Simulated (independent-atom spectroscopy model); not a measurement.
## X-ray reflectivity of TaN / LiF / ZnSe / TiO₂ / Si

Simulated: specular X-ray reflectivity by Parratt recursion with Névot-Croce roughness and Henke factors; no beam divergence or background; θ is the grazing angle of incidence, not 2θ. Photon energy 8047.8 eV; layers from the top.

| layer | density (g/cm³) | thickness (nm) | roughness of its top (nm) |
| --- | --- | --- | --- |
| TaN | 12.79 | 14.2 | 0.57 |
| LiF | 2.61 | 7.74 | 0.78 |
| ZnSe | 5.25 | 2.99 | 0.77 |
| TiO₂ | 4.15 | 1.77 | 0.13 |
| Si | 2.33 | substrate | 0.59 |

(θ (°), log₁₀ R): (0.090, -0.01), (0.130, -0.02), (0.170, -0.03), (0.210, -0.03), (0.250, -0.04), (0.290, -0.06), (0.330, -0.07), (0.370, -0.10), (0.410, -0.14), (0.450, -0.24), (0.490, -0.56), (0.530, -1.41), (0.570, -1.41), (0.610, -1.37), (0.650, -1.38), (0.690, -1.48), (0.730, -1.89), (0.770, -3.06), (0.810, -2.37), (0.850, -2.01), (0.890, -2.03), (0.930, -2.25), (0.970, -2.61), (1.010, -3.14), (1.050, -3.37), (1.090, -2.98), (1.130, -2.81), (1.170, -2.85), (1.210, -3.01), (1.250, -3.21), (1.290, -3.50), (1.330, -4.00), (1.370, -3.89), (1.410, -3.49), (1.450, -3.38), (1.490, -3.53), (1.530, -3.85), (1.570, -4.19), (1.610, -4.34), (1.650, -4.38), (1.690, -4.26), (1.730, -4.13), (1.770, -4.16), (1.810, -4.36), (1.850, -4.62), (1.890, -4.72), (1.930, -4.86), (1.970, -5.09), (2.010, -4.92), (2.050, -4.69)

The reflectivity stays below one half from 0.49° on. Away from its ends the grid shows 6 minima deeper than 0.02 in log₁₀ R, and log₁₀ R is -4.7 at 2.05°.
